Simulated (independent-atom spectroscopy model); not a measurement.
## X-ray reflectivity of CeO₂ / Sn / GaP / Al₂O₃

Calculated: specular X-ray reflectivity by Parratt recursion with Névot-Croce roughness and Henke factors; no beam divergence or background; θ is the grazing angle of incidence, not 2θ. Photon energy 8047.8 eV; layers from the top.

```csv
layer,density (g/cm³),thickness (nm),roughness of its top (nm)
CeO₂,6.53,3.1,0.51
Sn,6.62,2.71,0.9
GaP,4.01,12.6,0.42
Al₂O₃,3.95,substrate,0.46
```

```csv
θ (°),log₁₀ R
0.1,-0.04
0.15,-0.06
0.2,-0.09
0.25,-0.14
0.3,-0.58
0.35,-0.70
0.4,-0.97
0.45,-1.22
0.5,-1.41
0.55,-1.61
0.6,-1.88
0.65,-2.21
0.7,-2.51
0.75,-2.76
0.8,-3.05
0.85,-3.36
0.9,-3.36
0.95,-3.22
1,-3.17
1.05,-3.22
1.1,-3.26
1.15,-3.28
1.2,-3.33
1.25,-3.44
1.3,-3.63
1.35,-3.85
1.4,-4.04
1.45,-4.23
1.5,-4.52
1.55,-4.91
1.6,-5.00
1.65,-4.79
1.7,-4.68
1.75,-4.67
1.8,-4.66
1.85,-4.62
1.9,-4.62
1.95,-4.69
2,-4.83
2.05,-5.02
2.1,-5.18
2.15,-5.35
2.2,-5.61
2.25,-6.05
2.3,-6.58
2.35,-6.40
2.4,-6.16
2.45,-6.08
2.5,-6.01
2.55,-5.91
2.6,-5.85
2.65,-5.88
2.7,-5.99
2.75,-6.14
2.8,-6.29
2.85,-6.43
2.9,-6.63
2.95,-6.97
3,-7.59
3.05,-8.57
```

The reflectivity stays below one half from 0.3° on. Away from its ends the grid shows 3 minima deeper than 0.02 in log₁₀ R, and log₁₀ R is -8.6 at 3.05°.
